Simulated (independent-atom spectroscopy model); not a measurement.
# Photoelectron survey of KSiH₃

Material: KSiH₃, density 1.459 g/cm³ (from a DFT-relaxed cell). Simulated without chemical shifts from Dirac-Slater cross sections, dipole angular factors and TPP-2M paths; analyser transmission is flat. The TPP-2M gap parameter is set to 0, which shortens the paths if the solid is an insulator. At this photon energy non-dipole terms are ignored and TPP-2M is extrapolated. Listed are full shells bound by more than 14 eV, with kinetic energy above 150 eV and area above 1 % of the strongest (a doublet is listed only if both partners pass the cuts on binding and kinetic energy, and then whole if its stronger partner passes 1 %); Auger lines and the 2s levels of N, O and F are left out, and shallow levels are bands in real solids.

Conditions: photon energy 2984.3 eV, 60° between source and analyser.

```tsv
binding energy (eV)	assignment	relative intensity
18.3	K 3p	2.8
34.8	K 3s	4.2
99.2	Si 2p3/2	3.2
99.8	Si 2p1/2	1.7
149.7	Si 2s	12.0
294.6	K 2p3/2	17.5
297.3	K 2p1/2	9.1
378.6	K 2s	31.3
1839.0	Si 1s	100.0
```

No peak is listed for H: its lines are not excited, lie outside the range or fall under the cut.
